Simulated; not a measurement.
BeS:
Space group P6₄22 (No. 181); a = b = 3.423 Å, c = 7.746 Å, α = β = 90.00°, γ = 120.00°

```
atom  site  symmetry       x       y       z
----  ----  --------  ------  ------  ------
Be      3c       222  0.5000  0.0000  0.0000
S       3d       222  0.5000  0.0000  0.5000
```

Relaxed with PBEsol.

Q: Decompose the optical modes at the zone centre into irreducible representations, and say which are infrared and Raman allowed.

A: Point group 622: Γ_opt = A2 + 2B1 + 2B2 + 3E1 + 2E2. Infrared: A2, E1. Raman: E1, E2.

Q: Assign frequencies (DFPT, DFT-PBEsol with PAW potentials; without the LO–TO term).

A: E1 194, B2 196, B1 208, B1 314, E2 328, E1 408, A2 493, E1 518, B2 537, E2 633 cm⁻¹.

Subscripts of B labels follow the axes of the standard setting.

Space group P6_422. The start of the workflow was typed in or built on a structure type; neither database checked (COD, Materials Project) lists it. COD files the formula under space group No. 216, so this cell is another polymorph or a model. Its standing as an ambient phase is unchecked. The PBEsol relaxation kept the symmetry of its start; phonons on a q-mesh show no instability.

Potentials: the earlier of the program's two PAW sets. The files were generated under PBE; for other functionals the program regenerates the frozen cores, and for LDA and PBEsol the local potential too.
